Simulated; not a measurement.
A distorted cell of Mg₂Sn (antifluorite type, space group Fm-3m):

```yaml
crystal:
  lattice:
    - [0.00000, 3.40806, 3.40806]
    - [3.40806, 0.00000, 3.40806]
    - [3.40806, 3.40806, 0.00000]
  atoms:
    - { symbol: Sn, position: [0.97389, 0.02611, 0.02611] }
    - { symbol: Mg, position: [0.25000, 0.25000, 0.25000] }
    - { symbol: Mg, position: [0.75000, 0.75000, 0.75000] }
```

Method: PBE (plane waves to 420 eV, PAW, scalar-relativistic). k mesh 10×10×10 (Γ-centred), Fermi-Dirac smearing 0.05 eV. E stands for the smeared free energy. Stress and pressure are positive under compression. With partly filled bands, energies and forces of such displacements shift with the k mesh and the smearing. At this level the bands of Mg2Sn touch or barely overlap; measurements give the solid a gap. Mg2Sn was relaxed with its symmetry unable to fall.

What forces act on the atoms (eV/Å, Cartesian)?


```
atom      Fx     Fy     Fz
----  ------  -----  -----
Sn1   -0.748  0.000  0.000
Mg2    0.374  0.000  0.000
Mg3    0.374  0.000  0.000
```

Give the stress tensor in GPa and the pressure.


```
    0.2      0.0      0.0
    0.0      0.5      0.0
    0.0      0.0      0.5
```
The pressure, a third of the trace, is 0.4 GPa.

In it atom 1 sits (0.178, 0.000, 0.000) Å away from its relaxed site. What is its energy relative to the relaxed cell?

67 meV/cell.

(For displaced atoms, the force is minus the slope of the energy, and its curvature is a force constant, which sets phonon frequencies.)
